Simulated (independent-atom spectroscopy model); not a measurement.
Peak areas are calculated for a homogeneous solid (computed cross sections, dipole angular factors, TPP-2M paths, tabulated binding energies of the elements, no chemical shifts). The TPP-2M gap parameter is set to 0, which shortens the paths if the solid is an insulator. Listed are full shells bound by more than 14 eV, with kinetic energy above 150 eV and area above 1 % of the strongest (a doublet is listed only if both partners pass the cuts on binding and kinetic energy, and then whole if its stronger partner passes 1 %); Auger lines and the 2s levels of N, O and F are left out, and shallow levels are bands in real solids. Conditions: photon energy 1486.7 eV, 54.7° between source and analyser; density 6.703 g/cm³.

Q: Which composition gives this spectrum?

| binding energy (eV) | relative intensity |
| --- | --- |
| 18.7 | 13.8 |
| 22.3 | 1.5 |
| 100.0 | 25.8 |
| 103.5 | 13.4 |
| 115.1 | 15.1 |
| 159.5 | 13.5 |
| 217.6 | 6.1 |
| 236.3 | 2.9 |
| 304.5 | 2.4 |
| 928.8 | 33.8 |
| 948.3 | 22.7 |
| 1116.4 | 100.0 |
| 1143.2 | 49.1 |
| 1299.0 | 19.3 |

In this model the signal per atom, relative to the largest, is 0.494 for the peak at 1116.4, 1.00 for the peak at 928.8.

A. Pr₉Ga₄
B. Pr₂Ga
C. PrGa₆
D. Pr₅Ga₃

A: C. Assignments: 18.7 Ga 3d, 22.3 Pr 5p, 100.0 Ga 3p3/2, 103.5 Ga 3p1/2, 115.1 Pr 4d, 159.5 Ga 3s, 217.6 Pr 4p3/2, 236.3 Pr 4p1/2, 304.5 Pr 4s, 928.8 Pr 3d5/2, 948.3 Pr 3d3/2, 1116.4 Ga 2p3/2, 1143.2 Ga 2p1/2, 1299.0 Ga 2s. Intensity over signal per atom gives Ga 100.0/0.494 ≈ 200, Pr 33.8/1.00 ≈ 34, in the ratio 6 : 1.
